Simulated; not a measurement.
ZrSnTe in space group P4/nmm (No. 129; Zr on 2c, Sn on 2a, Te on 2c), PBE in a plane-wave PAW code, all energies at zero smearing, with the estimated change up to a 700 eV cutoff added, with one set of potentials and settings (totals compare only within such a set). Cell of 6 atoms (2 Zr, 2 Sn, 2 Te): -34380.112 eV.

```csv
element,reference phase,E (eV/atom)
Zr,"P6_3/mmc, 2 atoms in the cell",-4183.8362
Sn,"Fd-3m, 2 atoms in the cell",-6024.2128
Te,"P3_221, 3 atoms in the cell",-6979.9590
```

Formation energy per atom, worked out: (-34380.112 − 2×(-4183.8362) − 2×(-6024.2128) − 2×(-6979.9590))/6 = -0.683 eV/atom (-66 kJ per mol of atoms), at 0 K, without zero-point energy or fitted corrections.

The workflow started from a Materials Project entry (that database holds measured and hypothetical structures alike); the Crystallography Open Database copy checked does not list it. Whether it is the stable phase at ambient conditions was not checked. Symmetry was held in the PBE relaxation; its stability against distortions is not shown here. No spin polarisation was allowed. The references are the lowest solids computed at this level, not always the standard phases. Scalar-relativistic: spin–orbit coupling is off unless named, which matters more the heavier the elements.

Potentials: the later of the program's two PAW sets.
